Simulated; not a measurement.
Relaxed-ion elastic tensor of MgF2 (rutile, P4_2/mnm) in GPa (Voigt order), LDA in a plane-wave PAW code; density 3.31 g/cm³, 10.43 Å³ per atom.

```
 147   105  72.2   0.0   0.0   0.0
 105   147  72.2   0.0   0.0   0.0
72.2  72.2   214   0.0   0.0   0.0
 0.0   0.0   0.0  55.1   0.0   0.0
 0.0   0.0   0.0   0.0  55.1   0.0
 0.0   0.0   0.0   0.0   0.0   107
```

### Question
Is the crystal mechanically stable?

### Answer
Yes: the smallest eigenvalue of C is 42.1 GPa.

### Question
Work out the Voigt, Reuss and Hill averages.

### Answer
K_V = 112, K_R = 111, K_H = 112; G_V = 60.7, G_R = 46.0, G_H = 53.3 GPa.

### Question
Give Young's modulus, Poisson's ratio, Pugh's ratio and the universal anisotropy index.

### Answer
E = 9KG/(3K + G) = 138 GPa; ν = 0.29; K/G = 2.09 (ductile by the Pugh limit of 1.75); A_U = 5G_V/G_R + K_V/K_R − 6 = 1.59.

### Question
Estimate the sound speeds and the Debye temperature.

### Answer
v_l = √((K + 4G/3)/ρ) = 7440 m/s, v_t = √(G/ρ) = 4020 m/s, mean 4480 m/s; Θ = (h/k)(3n/4πV)^(1/3) v_m = 611 K.

### Question
How much does each axis shrink under pressure?

### Answer
Linear compressibilities β_i = Σ_j S_ij (j = 1 to 3): x 3.2, y 3.2, z 2.5 per TPa.

The LDA relaxation kept the symmetry of its start; phonons on a q-mesh show no instability.

Potentials: the earlier of the program's two PAW sets. The files were generated under PBE; for other functionals the program regenerates the frozen cores, and for LDA and PBEsol the local potential too.
